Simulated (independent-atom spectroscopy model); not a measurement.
Calculated: specular X-ray reflectivity by Parratt recursion with Névot-Croce roughness and Henke factors; no beam divergence or background; θ is the grazing angle of incidence, not 2θ. Photon energy 8047.8 eV (λ = 1.5406 Å).

Q: A film of Sc lies on Si (density 2.33 g/cm³, roughness 0.26 nm). What thickness, density and surface roughness give this curve?

(θ (°), log₁₀ R): (0.080, -0.02), (0.110, -0.04), (0.140, -0.05), (0.170, -0.07), (0.200, -0.11), (0.230, -0.28), (0.260, -0.82), (0.290, -1.27), (0.320, -1.41), (0.350, -1.73), (0.380, -2.03), (0.410, -2.08), (0.440, -2.20), (0.470, -2.47), (0.500, -2.69), (0.530, -2.69), (0.560, -2.76), (0.590, -2.98), (0.620, -3.23), (0.650, -3.24), (0.680, -3.23), (0.710, -3.39), (0.740, -3.67), (0.770, -3.78), (0.800, -3.70), (0.830, -3.75), (0.860, -4.00), (0.890, -4.28), (0.920, -4.22), (0.950, -4.14), (0.980, -4.29), (1.010, -4.64), (1.040, -4.80), (1.070, -4.60), (1.100, -4.59), (1.130, -4.86), (1.160, -5.32), (1.190, -5.20), (1.220, -4.99), (1.250, -5.07), (1.280, -5.51), (1.310, -5.97), (1.340, -5.53), (1.370, -5.38), (1.400, -5.60), (1.430, -6.33), (1.460, -6.38), (1.490, -5.83), (1.520, -5.79), (1.550, -6.18)

A: The curve was made with thickness 31.2 nm, density 2.75 g/cm³ and roughness 0.95 nm. In a fit the fringe spacing fixes the thickness, the fringe contrast, and the critical angle where the film's is the higher one, the density, and the decay at high angle the roughness. Three successive clear minima on this grid, from 1.16° to 1.46°, give λ/(2Δsin θ) ≈ 29 nm without a refraction correction.
